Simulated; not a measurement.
In r²SCAN in a plane-wave PAW code, AlBPd3 in the cubic perovskite structure (Pm-3m) relaxes to a = 4.123 Å. Al has 12 nearest neighbours from 2.92 Å (cuboctahedral); B has 6 nearest neighbours from 2.06 Å (octahedral). Against the elements it lies at -0.32 eV/atom, with no fitted shifts.

Electronic character: metallic (no gap). Gap from r²SCAN with spin–orbit coupling: none (metallic).

The bulk modulus is 173 GPa. The relaxed-ion elastic constants in GPa are C11 = 302, C12 = 109, C44 = 23.3. The elastic constants imply a Debye temperature near 314 K. Bader charges are Al +1.26, Pd -0.47, B +0.16 e.

The start of the workflow was typed in or built on a structure type; neither database checked (COD, Materials Project) lists it. Whether it is the stable phase at ambient conditions was not checked. The r²SCAN relaxation kept the symmetry of its start; whether a distortion lowers the energy is not shown. No spin polarisation was allowed. As this level gives no gap, shear constants depend on the k-mesh and smearing (Fermi–Dirac, 0.1 eV here). The references are the lowest solids computed at this level, not always the standard phases. Scalar-relativistic: spin–orbit coupling is off unless named, which matters more the heavier the elements.

Potentials: the earlier of the program's two PAW sets. The files were generated under PBE; for other functionals the program regenerates the frozen cores, and for LDA and PBEsol the local potential too.
